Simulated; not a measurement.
An input (plane waves, PAW) for PaTe (rocksalt structure) that has something wrong with it:

```yaml
crystal:
  lattice:
    - [0.0, 3.0230216267, 3.0230216267]
    - [3.0230216267, 0.0, 3.0230216267]
    - [3.0230216267, 3.0230216267, 0.0]
  atoms:
    - { symbol: PAx, position: [0.5, 0.5, 0.5], spin: 2.0 }
    - { symbol: Te, position: [0.0, 0.0, 0.0] }
basis:
  ecutwfc: 420
  ecutrho_ratio: 4
kpoints:
  mp_grid: { grid: [10, 10, 10] }
hamiltonian:
  xc: pbesol
scf:
  occupations: { method: gaussian, width: 0.05 }
  max_iter: 80
output:
  forces: true
  stress: true
magnetization:
  spin_polarized: true
```

Launched as:
```sh
dft run input.yaml --threads 4 --pin off --max-ram 4096MiB --backend cpu --events-out ev --progress --plain --runs-dir out
```

Problem. What is wrong with it?

Solution. An unknown element. Against the sound input: crystal.atoms[0].symbol: "Pa" → "PAx" (the cap on iterations is only a precaution).

What the program printed:

```
Error: YAML parse error: error: line 7 column 17: `PAx` is not an element symbol (H … Og, case-exact)
```

The input was refused before any iteration.  The run before the change (PBEsol, 420 eV, 10×10×10 mesh) gave:

```tsv
run	P (GPa)	gap on the mesh (eV)	cell moment (μB)	largest force component (eV/Å)
sound	0.0	metal	0.00	0.000
```

The two runs also differ in their start: the sound one had the moments 0.05, 0.00 μB typed, and went on from the state of an earlier run.

The cell was built from a prototype; rock salt is the usual structure of such lanthanide and actinide compounds.

Of that run: The starting moments died out; a magnetic state reached from other starts isn't excluded.
